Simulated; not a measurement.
Question: Name crystals whose computed values (r²SCAN (plane waves, PAW)) fall in these windows: gap (eV) 1.4 to 1.9; electron conductivity mass (mₑ) 1.1 to 1.5.

Answer: 

```csv
crystal,gap (eV),electron conductivity mass (mₑ)
"La2MgNiO6, R-3 (La on 6c, Mg on 3b, Ni on 3a, O on 18f)",1.66,1.3
"MnS, nearly rock salt",1.70,1.3
```
Others may fit too.

Spin orders computed, not proven ground states: MnS, nearly rock salt antiferromagnetic. Standing as an ambient phase not checked: La2MgNiO6, R-3 (La on 6c, Mg on 3b, Ni on 3a, O on 18f). Perhaps ordered models of mixed-site phases: La2MgNiO6, R-3 (La on 6c, Mg on 3b, Ni on 3a, O on 18f). All cells were relaxed under the symmetry of their starts (and spin orders); stability against distortions was not tested throughout. Cells of antiferromagnets are given as chemical subcells. Rows with no word on spin ran without spin polarisation. Spin–orbit coupling is left out wherever it is not named.

Potentials: the later of the program's two PAW sets.
